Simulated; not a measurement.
BiAsS: balancing the decomposition

These are results of DFT PBE, scalar-relativistic, plane waves, PAW, not measurements. All cells share a 420 eV cutoff and Γ-centred k meshes spaced at most about 0.3 Å⁻¹ (about 0.25 or finer for metals, 2π included). No spin polarisation.

Formation energies are uncorrected and refer to the elements' standard structures at the same level.

These are static total energies at zero pressure. Weakly bound directions are ill-defined at this level, which has no dispersion term (Bi2S3 Pnma). These runs have no spin–orbit coupling, which can matter for Bi. The reference forms of As and S are held partly by dispersion forces, which this level lacks.

A trial structure of BiAsS (reached from: TbOF type (R-3m); relaxed: space group R-3m (No. 166), a = 4.714 Å, c = 25.576 Å) has a formation energy of 0.184 eV/atom. At its composition the lowest mixture among the elements and 10 reference phases computed alike (others may be missing) consists of these:

```json
{"phase": "Bi (solid)", "source": "element", "ΔE_f (eV/atom)": "-0.002"}
{"phase": "As (solid)", "source": "element", "ΔE_f (eV/atom)": "-0.001"}
{"phase": "Bi2S3 (Pnma)", "source": "Materials Project", "ΔE_f (eV/atom)": "-0.362"}
```

The lowest database cells of Bi (-0.002) and As (-0.001) lie slightly below the reference, hence the non-zero entries.

Question: Write the balanced decomposition and find its energy per atom, per formula unit and per mole of formula units.

Answer: Balancing Bi, As and S gives 3 BiAsS → Bi + 3 As + Bi2S3. The left side holds 9 atoms, and the products take 1/9 (Bi), 3/9 (As) and 5/9 (Bi2S3) of them. The mixture therefore lies at 1/9 × (-0.002) + 3/9 × (-0.001) + 5/9 × (-0.362) = -0.202 eV/atom. The reaction energy is -0.202 − (0.184) = -0.386 eV/atom. Times 3 atoms that is -1.158 eV per BiAsS, and times 96.485 it is -112 kJ per mole of BiAsS. Decomposition is downhill, so the trial structure is unstable against this mixture.
